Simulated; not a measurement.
Input file for the program:

Input:
```yaml
crystal:
  lattice:
    - [3.2662260309, -2.0698183217, 0.0]
    - [3.2662260309, 2.0698183217, 0.0]
    - [0.0, 0.0, 8.2666038684]
  atoms:
    - { symbol: Cl, position: [0.6194404152, 0.3805595848, 0.3940607254] }
    - { symbol: Cl, position: [0.8805595848, 0.1194404152, 0.8940607254] }
    - { symbol: Cl, position: [0.1194404152, 0.8805595848, 0.1059392746] }
    - { symbol: Cl, position: [0.3805595848, 0.6194404152, 0.6059392746] }
kpoints:
  mp_grid: { grid: [8, 8, 4] }
hamiltonian:
  xc: r2scan
  pseudopotentials: { paw: { folder: ./paw }, kind: paw }
scf:
  occupations: { method: gaussian, width: 0.01 }
relax:
  f_tol: 0.01
  max_steps: 60
  cell: { stress_tol: 0.008 }
output: { eigenvalues: true }
```

Output (shortened):

```
Pseudopotential: Cl, paw, valence charge 7
Functional definition: r2SCAN
Crystal: 4 atoms, lattice volume = 111.773 Å³
Basis set: ecut = 500 eV, 2827 PW (Γ), exchange–correlation on 120×120×256 points (64 copies of the dense FFT grid, shifted against one another)
Bands: 18, of which v1, the nominal top of the filled ones, is band 14 counted from 1 (13 counted from 0)
Symmetry: 8 space group operations
Space group: Cmce (ITA 64), of the structure as read, at distance tolerance 4.8e-5 Å
k-points: 63 of 256
SCF iter   1: F=—  HF=-4334.835855 eV  |F-HF|=—  |Δ(HF+E_count)|=         —  Δρ=4.86e-2  dr2=1.42e0  dr2_τ=6.37e-2  ethr=3.10e-3  ⟨swp⟩=8.4  Hψ=7762  notcnv=0
preconditioner: auto → Resta (q_TF=auto, 2.166 Å⁻¹)
SCF iter   2: F=—  HF=-4334.564355 eV  |F-HF|=—  |Δ(HF+E_count)|=   2.72e-1  Δρ=2.56e-2  dr2=4.00e-1  dr2_τ=3.04e-3  ethr=3.10e-3  ⟨swp⟩=2.0  Hψ=1890  notcnv=0
SCF iter   3: F=—  HF=-4334.490500 eV  |F-HF|=—  |Δ(HF+E_count)|=   7.39e-2  Δρ=1.90e-3  dr2=2.54e-3  dr2_τ=4.05e-4  ethr=1.43e-3  ⟨swp⟩=2.6  Hψ=2338  notcnv=0
SCF iter   4: F=—  HF=-4334.492115 eV  |F-HF|=—  |Δ(HF+E_count)|=   1.61e-3  Δρ=5.67e-4  dr2=3.09e-4  dr2_τ=1.02e-5  ethr=9.08e-6  ⟨swp⟩=3.1  Hψ=2908  notcnv=0
SCF iter   5: F=—  HF=-4334.492447 eV  |F-HF|=—  |Δ(HF+E_count)|=   3.31e-4  Δρ=8.19e-5  dr2=7.15e-6  dr2_τ=3.68e-7  ethr=1.10e-6  ⟨swp⟩=2.1  Hψ=2191  notcnv=0
SCF iter   6: F=—  HF=-4334.492451 eV  |F-HF|=—  |Δ(HF+E_count)|=   4.03e-6  Δρ=2.01e-5  dr2=4.49e-7  dr2_τ=7.30e-8  ethr=2.56e-8  ⟨swp⟩=2.2  Hψ=1971  notcnv=0
SCF iter   7: F=-4334.492451 eV  HF=-4334.492451 eV  |F-HF|=1.23e-8  |Δ(HF+E_count)|=   1.02e-7  Δρ=3.87e-6  dr2=1.69e-8  dr2_τ=1.36e-9  ethr=3.57e-10  ⟨swp⟩=7.3  Hψ=6137  notcnv=0
SCF 1 converged in 7 iterations: F = -4334.492451 eV  dr2 = 1.69e-8
relax step   1: F+E_penalty+E_count = -4334.49245066 eV  Δ(F+E_penalty+E_count) = +0.000e0 eV  max|allowed force component| = 4.160e-4 eV/Å  Δτ_max = 0.0000 Å  P = +0.001 GPa  Ω = 111.773 Å³  (7 SCF iters, dr2 threshold 1.00e-7 eV, accepted)
Crystal: 4 atoms, lattice volume = 111.773 Å³
iter 1 solved again at ethr=4.85e-6 eV; its pass at ethr=3.10e-3 eV (dr2=1.36e-3 eV) is discarded
SCF iter   1: F=—  HF=-4334.492450 eV  |F-HF|=—  |Δ(HF+E_count)|=         —  Δρ=5.72e-6  dr2=4.18e-8  dr2_τ=6.80e-9  ethr=4.85e-6  ⟨swp⟩=3.2  Hψ=11515  notcnv=0
preconditioner: auto → Resta (q_TF=auto, 2.166 Å⁻¹)
SCF iter   2: F=—  HF=-4334.492451 eV  |F-HF|=—  |Δ(HF+E_count)|=   8.51e-7  Δρ=5.36e-6  dr2=4.27e-8  dr2_τ=6.75e-9  ethr=1.49e-10  ⟨swp⟩=4.0  Hψ=3369  notcnv=0
SCF iter   3: F=—  HF=-4334.492451 eV  |F-HF|=—  |Δ(HF+E_count)|=   5.41e-9  Δρ=3.55e-6  dr2=1.96e-8  dr2_τ=1.02e-9  ethr=1.49e-10  ⟨swp⟩=1.0  Hψ=1134  notcnv=0
SCF iter   4: F=—  HF=-4334.492451 eV  |F-HF|=—  |Δ(HF+E_count)|=   2.18e-9  Δρ=1.99e-6  dr2=6.27e-9  dr2_τ=3.55e-10  ethr=6.99e-11  ⟨swp⟩=3.3  Hψ=2646  notcnv=0
SCF iter   5: F=—  HF=-4334.492451 eV  |F-HF|=—  |Δ(HF+E_count)|=   1.59e-9  Δρ=1.08e-6  dr2=1.75e-9  dr2_τ=5.22e-11  ethr=2.24e-11  ⟨swp⟩=1.3  Hψ=1310  notcnv=0
SCF iter   6: F=—  HF=-4334.492451 eV  |F-HF|=—  |Δ(HF+E_count)|=  3.00e-10  Δρ=5.26e-7  dr2=3.93e-10  dr2_τ=2.31e-11  ethr=6.25e-12  ⟨swp⟩=2.0  Hψ=1653  notcnv=0
SCF iter   7: F=—  HF=-4334.492451 eV  |F-HF|=—  |Δ(HF+E_count)|=  8.09e-11  Δρ=2.75e-7  dr2=1.30e-10  dr2_τ=5.87e-12  ethr=1.41e-12  ⟨swp⟩=2.1  Hψ=1702  notcnv=0
SCF iter   8: F=—  HF=-4334.492451 eV  |F-HF|=—  |Δ(HF+E_count)|=  2.82e-11  Δρ=1.79e-7  dr2=5.51e-11  dr2_τ=3.26e-12  ethr=1.00e-12  ⟨swp⟩=1.0  Hψ=1134  notcnv=0
SCF iter  11: F=-4334.492451 eV  HF=-4334.492451 eV  |F-HF|=9.09e-13  |Δ(HF+E_count)|=  9.09e-13  Δρ=2.04e-8  dr2=8.01e-13  dr2_τ=4.49e-15  ethr=1.00e-12  ⟨swp⟩=4.0  Hψ=4911  notcnv=0
SCF 2 converged in 11 iterations: F = -4334.492451 eV  dr2 = 8.01e-13
relax step   2: F+E_penalty+E_count = -4334.49245067 eV  Δ(F+E_penalty+E_count) = -4.635e-9 eV  max|allowed force component| = 4.359e-4 eV/Å  Δτ_max = 0.0000 Å  P = +0.001 GPa  Ω = 111.773 Å³  stress off target by 5.65e-3 GPa  SCF on the basis re-selected at …
basis re-selected at this cell: Δ(F+E_penalty+E_count) = -4.635e-9 eV, ΔP = +0.000 GPa vs the last step
the relaxation is at rest under the 8 symmetry operations that the run kept from its start: a minimum is not shown …
SCF converged after 11 iterations
Free energy (F): -4334.492451 eV
Harris-Foulkes:  -4334.492451 eV  (|F-HF|=9.09e-13)
Internal energy: -4334.492451 eV  (E = F + TS)
E sigma→0 (E₀):  -4334.492451 eV
Fermi energy:    1.759155 eV
--- Per-component energies (eV) ---
  E_band       = -158.605814
  E_kinetic    = 604.531315
  E_local      = -1069.135695  (includes V_loc(G=0)·N_el)
  E_nonlocal   = 124.626719
  E_hartree    = 334.047075
  E_xc         = -409.990075
  E_vxc        = -505.159691  (∫ρ·V_xc dr)
  E_paw        = -2667.694627  (= ΣΔE_a)
  E_vpaw       = -8.352618  (= ΣTr[D̂ρ^β])
  E_aug_tail   = 0.000074  (compensation charges beyond the density's cutoff)
  E_vtau       = 26.789938  (kinetic-family band-sum trace: ∫τ·v_τ [+ j·A + Jᵃ·Aᵃ] dr)
  E_ewald      = -1250.331611
  E_core_change = -0.545627  (= ΣΔE_core)
  E_smearing   =  0.000000  (= −TS)
  E_closure    = 0.000000  (closes the sum)
  Σ components = -4334.492451   (vs F -4334.492451, Δ=0.00e0)
  [band-id]    e_kinetic+e_local+e_nonlocal+2·e_hartree+e_vxc+e_vpaw+e_augmentation_tail+e_vtau = -158.605807   (vs E_band -158.605814, Δ=7.85e-6)
--- Forces (eV/Å), atoms counted from 1 ---
  atom   1  Cl     0.00000000    -0.00027989     0.00043592
  atom   2  Cl     0.00000000     0.00027989     0.00043592
  atom   3  Cl     0.00000000    -0.00027989    -0.00043592
  atom   4  Cl     0.00000000     0.00027989    -0.00043592
  max |Σ_I F_I| component: 6.94e-18 eV/Å
--- Stress (GPa, compression-positive) ---
        0.001155       0.000000       0.000000
        0.000000      -0.004238       0.000000
        0.000000       0.000000       0.005651
  P = ⅓ Tr σ = 0.0009 GPa (0.009 kbar)
--- Band table (eV; the first three rows and the last of 63) ---
  k-point 0: bands = ["-17.0836", "-16.8006", "-12.9742", "-12.1536", "-5.3725", "-4.0845", "-2.3159", "-2.2111", "-2.0626", "-1.9456", "-0.4227", "0.0904", "0.3017", "0.4365", "3.0818", "3.9973", "7.8433", "8.0777"]
  k-point 1: bands = ["-17.0463", "-16.8468", "-12.8572", "-12.2789", "-5.2017", "-4.3099", "-2.2492", "-2.1342", "-2.0464", "-1.9637", "-0.4201", "-0.0320", "0.3225", "0.4177", "3.1929", "3.8311", "8.0016", "8.1983"]
  k-point 2: bands = ["-16.9510", "-16.9510", "-12.5721", "-12.5721", "-4.7783", "-4.7783", "-2.1266", "-2.1266", "-2.0059", "-2.0059", "-0.2837", "-0.2837", "0.3710", "0.3710", "3.4859", "3.4859", "8.2405", "8.2405"]
  k-point 62: bands = ["-16.7679", "-16.7679", "-12.4484", "-12.4484", "-4.7214", "-4.7214", "-3.4600", "-3.4600", "-2.4044", "-2.4044", "-0.3837", "-0.3837", "-0.2961", "-0.2961", "3.4381", "3.4381", "9.8525", "9.8525"]
--- Relaxed structure (1 steps of the walk, 1 accepted, 1 SCFs on fresh bases) ---
  F+E_penalty+E_count = -4334.49245067 eV   max|allowed force component| = 4.359e-4 eV/Å   (the final SCF, on the basis selected at the relaxed cell)
  cell:  # Å, volume = 111.7727 Å³
    - [3.2662260309, -2.0698183217, 0.0]
    - [3.2662260309, 2.0698183217, 0.0]
    - [0.0, 0.0, 8.2666038684]
  atoms:
    - { symbol: Cl, position: [0.6194404152000001, 0.38055958480000013, 0.3940607254] }
    - { symbol: Cl, position: [0.8805595848, 0.11944041520000004, 0.8940607254] }
    - { symbol: Cl, position: [0.11944041520000004, 0.8805595848, 0.1059392746] }
    - { symbol: Cl, position: [0.38055958480000013, 0.6194404152000001, 0.6059392745999999] }
```

Cost: very roughly 30 core-seconds on shared cores.

The cell was relaxed with r²SCAN under the symmetry of its start. The substance is a gas or liquid at ambient conditions; this is its low-temperature solid. A crystal of weakly bound units computed without a dispersion correction: the cell and the soft elastic constants depend strongly on that.

Potentials: the earlier of the program's two PAW sets. The files were generated under PBE; for other functionals the program regenerates the frozen cores, and for LDA and PBEsol the local potential too.

The program is a plane-wave DFT code.
